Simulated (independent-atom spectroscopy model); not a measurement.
## GdFe₄B: calculated X-ray and electron spectroscopy data

Density 8.203 g/cm³ (from a DFT-relaxed cell); formula mass 391 g/mol; mass fractions Gd 40.2 %, Fe 57.1 %, B 2.8 %.

**Photoelectron survey.** Peak areas are calculated for a homogeneous solid (computed cross sections, dipole angular factors, TPP-2M paths, tabulated binding energies of the elements, no chemical shifts). The TPP-2M gap parameter is set to 0, which shortens the paths if the solid is an insulator. At this photon energy non-dipole terms are ignored and TPP-2M is extrapolated. Listed are full shells bound by more than 14 eV, with kinetic energy above 150 eV and area above 1 % of the strongest (a doublet is listed only if both partners pass the cuts on binding and kinetic energy, and then whole if its stronger partner passes 1 %); Auger lines and the 2s levels of N, O and F are left out, and shallow levels are bands in real solids.

Conditions: photon energy 9251.7 eV, 90° between source and analyser.

| binding energy (eV) | assignment | relative intensity |
| --- | --- | --- |
| 20.0 | Gd 5p | 1.1 |
| 52.7 | Fe 3p | 1.5 |
| 91.3 | Fe 3s | 3.4 |
| 142.6 | Gd 4d | 3.0 |
| 271.0 | Gd 4p3/2 | 4.9 |
| 286.0 | Gd 4p1/2 | 2.9 |
| 378.6 | Gd 4s | 3.5 |
| 706.8 | Fe 2p3/2 | 6.9 |
| 719.9 | Fe 2p1/2 | 3.8 |
| 844.6 | Fe 2s | 22.1 |
| 1189.6 | Gd 3d5/2 | 8.0 |
| 1221.9 | Gd 3d3/2 | 6.0 |
| 1544.0 | Gd 3p3/2 | 20.2 |
| 1688.0 | Gd 3p1/2 | 11.5 |
| 1881.0 | Gd 3s | 12.1 |
| 7112.0 | Fe 1s | 100.0 |
| 7243.0 | Gd 2p3/2 | 41.8 |
| 7930.0 | Gd 2p1/2 | 17.7 |
| 8376.0 | Gd 2s | 9.1 |

**X-ray optical constants.** Calculated from Henke scattering factors for independent atoms, n = 1 − δ + iβ; rough below about 100 eV and near edges. The attenuation length counts photoabsorption alone, and no critical angle is given where β exceeds 0.3 δ.

```
hν (eV)          δ          β  attenuation length (μm)  critical angle (°)
  392.4  5.520e-03  1.762e-03                    0.143                   –
    559  2.602e-03  6.709e-04                    0.263                4.13
  676.8  1.331e-03  3.898e-04                    0.374                2.96
  929.7  1.184e-03  6.282e-04                    0.169                   –
 1486.7  5.784e-04  2.304e-04                    0.288                   –
   1740  4.496e-04  1.516e-04                    0.374                   –
   2480  2.356e-04  4.542e-05                    0.876                1.24
  11800  1.084e-05  9.427e-07                     8.87               0.267
22162.9  3.083e-06  8.842e-08                     50.3               0.142
```

The total electron density is 2.18 per Å³.

**X-ray fluorescence.** Simulated primary fluorescence of a thick homogeneous sample (Sherman equation, xraylib cascade cross sections); no secondary enhancement or detector response. Only a fixed set of main lines is modelled (Kα, Kβ; from Sc Lℓ, Lη, Lα, Lβ1-4,6,15, Lγ1-3; from Gd Mα and Mβ, which are rough), and Siegbahn partners within 80 eV are merged at their weighted mean. Lines under 1 keV or 0.3 % are left out.

Conditions: 8.048 keV photons, incidence 45°, take-off 45° from the surface.

| energy (keV) | assignment | relative intensity | depth (μm) |
| --- | --- | --- | --- |
| 5.362 | Gd Lℓ | 0.79 | 1.7 |
| 6.050 | Gd Lη | 0.31 | 1.8 |
| 6.054 | Gd Lα1,2 | 21.1 | 1.8 |
| 6.400 | Fe Kα1,2 | 100.0 | 1.9 |
| 6.713 | Gd Lβ1 | 12.5 | 2.0 |
| 7.058 | Fe Kβ1,3 | 14.3 | 2.0 |
| 7.102 | Gd Lβ2,15 | 4.0 | 2.0 |
| 7.790 | Gd Lγ1 | 1.5 | 1.3 |

The depth is the 1/e sampling depth of each line in this geometry.
